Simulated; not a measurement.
# An elastic constant from a strain scan in KNaICl

Level of theory: DFT PBEsol, scalar-relativistic, plane waves, PAW. The runs took a 420 eV cutoff, a Γ-centred 6×6×4 mesh and Gaussian smearing (0.05 eV). No spin polarisation. Energies are free energies at this smearing, counted from the undisturbed cell; pressure is positive in compression.

The undisturbed cell (relaxed at this level; it needn't be the usual structure):

```
K Na I Cl
1.0
     4.42597    0.00000    0.00000
     0.00000    4.42597    0.00000
     0.00000    0.00000    6.68441
K Na I Cl
1 1 1 1
Direct
  0.50000 0.50000 0.50000
  0.00000 0.00000 0.00000
  0.50000 0.50000 0.00000
  0.00000 0.00000 0.50000
```

The cell is strained by ε times the Voigt pattern (0, 0, 0, 0, 1, 0) (xx, yy, zz, yz, xz, xy; engineering shear) with fractional coordinates fixed. The cell holds 4 atoms in V0 = 130.94 Å³. The stress column is τ = (1/V0) dE/dε, got from the stress tensor σ (compression positive) at each point as −det(1 + εP) σ : P(1 + εP)⁻¹, with P the pattern as a tensor.

| ε | ΔE (meV/atom) | τ (GPa) |
| --- | --- | --- |
| -0.1312 | 8.617 | -0.646 |
| -0.1125 | 6.329 | -0.552 |
| -0.0937 | 4.386 | -0.459 |
| -0.0750 | 2.808 | -0.367 |
| -0.0562 | 1.575 | -0.275 |
| -0.0375 | 0.701 | -0.183 |
| -0.0187 | 0.174 | -0.091 |
| 0.0000 | 0.000 | 0.000 |
| 0.0187 | 0.174 | 0.091 |
| 0.0375 | 0.701 | 0.183 |
| 0.0562 | 1.575 | 0.275 |
| 0.0750 | 2.808 | 0.367 |
| 0.0937 | 4.386 | 0.459 |
| 0.1125 | 6.329 | 0.552 |
| 0.1312 | 8.617 | 0.646 |
| 0.1500 | ? | ? |

Q: Which combination of elastic constants does this scan measure, and how large is it?

A: For small ε, τ = τ0 + Kε with K = pᵀCp, which for this pattern is C55 in the Cartesian frame shown. The parabola through τ at ε = -0.0187, 0 and 0.0187 has slope K = 4.9 GPa at zero. The energies per cell, E = NΔE, of the same two points give K = 2[E(ε₊)/ε₊ − E(ε₋)/ε₋]/[(ε₊ − ε₋)V0] = 4.9 GPa, in agreement.

Q: Predict the withheld row at ε = 0.1500 from the harmonic law, and compare.

A: ΔE = V0(τ0 ε + Kε²/2)/N = 11.216 meV/atom and τ = 0.73 GPa. The calculation gives 11.278 meV/atom and 0.74 GPa, a miss of 0.6 % of the harmonic energy, so the harmonic law still holds here.

Cost: 9 runs of about 1.5 core-minutes in all, on Arm Neoverse V1 (shared hosts).